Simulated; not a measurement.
**La3TaO7 with basis.ecutrho_ratio, scf.n_extra_bands changed**

Level of theory: PBE, no spin polarisation, scalar-relativistic; plane waves to 420 eV (PAW set soft_2), k-mesh 2×2×2. These are the settings of the reference run.

Cell:

```
cell
1.0
    -7.7418    0.0000    0.0000
    -3.8709    5.5858    3.9668
    -3.8709    5.5858   -3.9668
La O Ta
6 14 2
Direct
  0.0000 0.5000 0.5000
  0.0000 0.0000 0.0000
  0.0000 0.0000 0.5000
  0.0000 0.5000 0.0000
  0.5000 0.5000 0.0000
  0.5000 0.0000 0.5000
  0.5000 0.7500 0.2500
  0.5000 0.2500 0.7500
  0.8142 0.3765 0.3765
  0.8142 0.8765 0.8765
  0.4327 0.3765 0.3765
  0.4327 0.8765 0.8765
  0.1858 0.6235 0.6235
  0.1858 0.1235 0.1235
  0.5673 0.6235 0.6235
  0.5673 0.1235 0.1235
  0.1306 0.1194 0.6194
  0.1306 0.6194 0.1194
  0.8694 0.3806 0.8806
  0.8694 0.8806 0.3806
  0.5000 0.5000 0.5000
  0.5000 0.0000 0.0000
```

The reference run of this cell is solved again as a single point with these keys changed:

| key | reference run | changed run |
| --- | --- | --- |
| basis.ecutrho_ratio | not typed | 12 |
| scf.n_extra_bands | not typed | 16 |

Task: How does the changed run end?

Result: 

```
                                    quantity  reference run  changed run
energy, changed less reference (meV an atom)              0          0.0
                              pressure (GPa)            0.0          0.0
                        largest force (eV/Å)           0.00         0.00
                        gap on the mesh (eV)           3.58         3.58
```

It took 8 iterations.

Caveats: a single point, atoms not relaxed again; semilocal functionals make gaps too small and can close them.

Time and hardware: of two timed runs behind this (inputs of 22 atoms), the shorter needed 9.7 s of wall time and the longer 13 s, on 8 threads of AMD EPYC (Zen 3). For example: PBE single point, 9.7 s. Launch command: `dft run input.yaml --threads 8 --pin off --max-ram 14336MiB --backend cpu --events-out ev --progress --plain --runs-dir out`. The hosts were shared, so the times are rough. The program was a development build.
